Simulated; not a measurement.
Sc$_{2}$F$_{2}$N:
```
CELL_PARAMETERS angstrom
      3.19620     0.00000     0.00000
     -1.59810     2.76799     0.00000
      0.00000     0.00000    36.00000
ATOMIC_POSITIONS crystal
  F  0.33333 0.66667 0.43287
  Sc 0.66667 0.33333 0.46602
  N  0.00000 0.00000 0.50000
  Sc 0.33333 0.66667 0.53398
  F  0.66667 0.33333 0.56713
```
Free-standing layer in the xy plane with vacuum along z and no interaction between images.

In-plane strain on the PBE-relaxed layer, atoms relaxed; plane-wave PAW PBE. Strained cells keep their symmetry and size, so buckling under compression is not allowed; words on stability below refer to the unstrained layer.

```tsv
strain x / y (%)	ΔE (meV/atom)	tension xx (N/m)	tension yy (N/m)	thickness (Å)	work function (eV)
-4 / -4	?	?	?	?	?
-2 / -2	9.6	-4.50	-4.50	4.91	3.92
-1 / 0	0.9	-1.73	-0.41	4.85	3.82
0 / 0	0.0	0.00	0.00	4.83	3.79
1 / 0	?	?	?	?	?
2 / 2	8.8	3.85	3.85	4.76	3.68
4 / 4	34.1	7.14	7.14	4.70	3.58
```

Problem. Some entries are withheld; supply them.

Solution. 
- -4 / -4, ΔE (meV/atom): 39.7
- -4 / -4, tension xx (N/m): -9.72
- -4 / -4, tension yy (N/m): -9.72
- -4 / -4, thickness (Å): 4.98
- -4 / -4, work function (eV): 4.08
- 1 / 0, ΔE (meV/atom): 0.9
- 1 / 0, tension xx (N/m): 1.64
- 1 / 0, tension yy (N/m): 0.39
- 1 / 0, thickness (Å): 4.82
- 1 / 0, work function (eV): 3.76

Space group P-3m1 (M2XT2 MXene (fcc sites)-type). The layer was typed in or built on a layer type; whether it exists free-standing was not checked. Symmetry was held in the PBE relaxation; whether a distortion lowers the energy is not shown. The workflow began spin-polarised and lost its moments.

Potentials: the later of the program's two PAW sets.
